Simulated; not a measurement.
ZrRu:
```xyz
2
Lattice="3.2700 0.0000 0.0000 0.0000 3.2700 0.0000 0.0000 0.0000 3.2700" Properties=species:S:1:pos:R:3 pbc="T T T"
Ru     0.0000     0.0000     0.0000
Zr     1.6350     1.6350     1.6350
```

Relaxed with PBE. Special points in fractions of this cell's reciprocal vectors: Γ (0.000, 0.000, 0.000); X (0.000, 0.500, 0.000); M (0.500, 0.500, 0.000); R (0.500, 0.500, 0.500).

### Question
List the band energies nearest the Fermi level at these points for DFT-PBE with PAW potentials.

### Answer
In eV from the Fermi level; about four levels below and three above (degenerate sets whole), none deeper than 8.9 eV; points with the same levels are listed once.

```json
[
 {"k": "Γ", "below": "-4.75 -4.75 -1.63 -1.63 -1.63", "above": "1.72 1.72 4.70 4.70 4.70"},
 {"k": "X", "below": "-1.70 -1.70 -1.08 -0.94", "above": "1.05 1.05 1.14"},
 {"k": "M", "below": "-4.58 -3.08 -3.08 -0.01", "above": "0.57 1.52 1.52"},
 {"k": "R", "below": "-2.70 -2.70 -2.70 -1.92 -1.92 -1.92", "above": "0.06 0.06 5.09 5.09"}
]
```

Space group Pm-3m (CsCl type). The workflow started from an entry of the Crystallography Open Database (COD). Its standing as an ambient phase is unchecked. The cell was relaxed with PBE under the symmetry of its start; whether a distortion lowers the energy is not shown. The run is not spin-polarised. Scalar-relativistic: spin–orbit coupling is off unless named, which matters more the heavier the elements.

Potentials: the later of the program's two PAW sets.
